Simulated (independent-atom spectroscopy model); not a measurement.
Calculated: angle-resolved photoelectron peak ratio of a uniform film on a substrate, with effective attenuation lengths from TPP-2M inelastic mean free paths (nominal band gaps) corrected for elastic scattering by the single-scattering albedo, Dirac-Hartree-Slater cross sections, magic-angle geometry in the dipole approximation. Angles are from the surface normal. Film VO₂ (4.12 g/cm³) on GaAs (5.32 g/cm³), photon energy 9251.7 eV, peaks V 1s (film) and As 2s (substrate).

Attenuation lengths: 5.73 nm for the film peak in the film, 10.7 nm for the substrate peak in the film and 11.0 nm in the substrate.

Q: The model is R = R∞·[1 − exp(−d/(L_f cos θ))]/exp(−d/(L_s cos θ)), with L_f and L_s the lengths of the film and substrate peaks in the film, and R∞ = 3.057 the ratio of the two bulk signals. How thick is the film?

```
emission angle (°)  film/substrate ratio
                 0                  4.50
                10                  4.59
                20                  4.85
                30                  5.36
                40                  6.26
                45                  6.96
                50                  7.93
                55                  9.34
```

A: d = 7.5 nm. At normal emission 1 − exp(−d/L_f) = 0.730 and exp(−d/L_s) = 0.495, which gives R ≈ 4.50.
